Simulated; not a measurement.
Mg in space group P6/mmm (No. 191; Mg on 1a, Mg on 2d) at seven volumes, plane-wave PAW PBEsol, shape and atoms relaxed at each. One row is withheld.

```
V (Å³/atom)  P (GPa)
-----------  -------
20.735          4.05
21.418          2.49
22.102          1.15
22.785          0.00
23.469         -0.99
24.152             ?
24.836         -2.58
```

Question: Fit the shown pressures and predict the withheld one.

Answer: P = (3/2)B₀(x^(7/2) − x^(5/2))[1 + (3/4)(B′ − 4)(x − 1)] with x = (V₀/V)^(2/3). Least squares on the six rows gives V₀ = 22.785 Å³/atom, B₀ = 35.6 GPa, B′ = 4.00. At V = 24.152, x = 0.9619 and P = -1.85 GPa. The run itself gave -1.84 GPa.

The cell is a constructed one: a structure type filled with these elements; the Crystallography Open Database copy checked does not list it. It is not the phase usual at ambient conditions (space group No. 194). The PBEsol relaxation kept the symmetry of its start. At this level the phase is dynamically unstable (imaginary phonons).

Potentials: the earlier of the program's two PAW sets. The files were generated under PBE; for other functionals the program regenerates the frozen cores, and for LDA and PBEsol the local potential too.
